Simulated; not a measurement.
LaFeAsO (space group P4/nmm)

```
CELL_PARAMETERS angstrom
      3.96641     0.00000     0.00000
      0.00000     3.96641     0.00000
      0.00000     0.00000     8.47636
ATOMIC_POSITIONS crystal
  La 0.00000 0.50000 0.14689
  La 0.50000 0.00000 0.85311
  Fe 0.00000 0.00000 0.50000
  Fe 0.50000 0.50000 0.50000
  As 0.00000 0.50000 0.63898
  As 0.50000 0.00000 0.36102
  O  0.00000 0.00000 0.00000
  O  0.50000 0.50000 0.00000
```

The slice is a (0 -1 1) plane (indices of the conventional cell) through the point (0.000, 0.000, 0.500) (fractional), spanned by u = [100] and v = [011] in vectors of this cell: u (3.97 Å) and v (9.36 Å, at 90° to u). It covers one period; positions are fractions (u, v).

Level of theory: PBEsol (plane waves to 420 eV, PAW, scalar-relativistic). k mesh 10×10×5. Near the nuclei the fields are pseudised (PAW); where an atom keeps semicore shells as valence, they peak there. LaFeAsO is run without spin polarisation and with no Hubbard U. LaFeAsO was relaxed with its symmetry unable to fall. The relaxation of LaFeAsO began in P2_1/c and ended in this group.

Predict the map of the electron localisation function (ELF) on the slice.


```
|xx----******----|
|....****--****..|
|::--****++****--|
|  ..++######++..|
|--....==##==....|
|@@@@::  ..  ::@@|
|%%@@**  ..  **@@|
|%%@@==--##--==@@|
|@@%%::@@xx@@::%%|
|==..==xxxxxx==..|
|    ++@@xx@@++  |
|    ..==++==..  |
|..      ..      |
|==::  ::==::  ::|
|##==....--....==|
|**++..      ..++|
|====::..  ..::==|
|::..::::..::::..|
|xx--..::::::..--|
|xxxx..++++++..xx|
```
Scale: ten equal steps from 0.03 (start of ' ') to 0.87 (end of '@'), in the order ' .:-=+*#%@'. Values: electron localisation function (ELF). The map has 8 points along u (two characters each, u = 0 at the left) and 20 along v (v = 0 in the bottom row). Points within 0.5 Å of a nucleus are blanked (x), as the pseudised field means little there.
